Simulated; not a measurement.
A starting guess for V:

```yaml
crystal:
  lattice:
    - [-1.51000, 1.51000, 1.51000]
    - [1.51000, -1.51000, 1.51000]
    - [1.51000, 1.51000, -1.51000]
  atoms:
    - { symbol: V, position: [0.00000, 0.00000, 0.00000], spin: 2.0 }
```

Question: What pressure does the unnamed program at the PBE level (PAW) find here?

Answer: -4.2 GPa.

Question: Cell and atoms are relaxed under the start's symmetry. What changes?

Answer: The volume shrinks by 2.4 % and the energy changes by -4 meV/atom; space group Im-3m. Structure at the end of this first relaxation, on a 15×15×15 k-mesh:
```yaml
crystal:
  lattice:
    - [-1.49786, 1.49786, 1.49786]
    - [1.49786, -1.49786, 1.49786]
    - [1.49786, 1.49786, -1.49786]
  atoms:
    - { symbol: V, position: [0.00000, 0.00000, 0.00000] }
```

Symmetry was held in the PBE relaxation. The workflow began spin-polarised and lost its moments.

Potentials: the later of the program's two PAW sets.
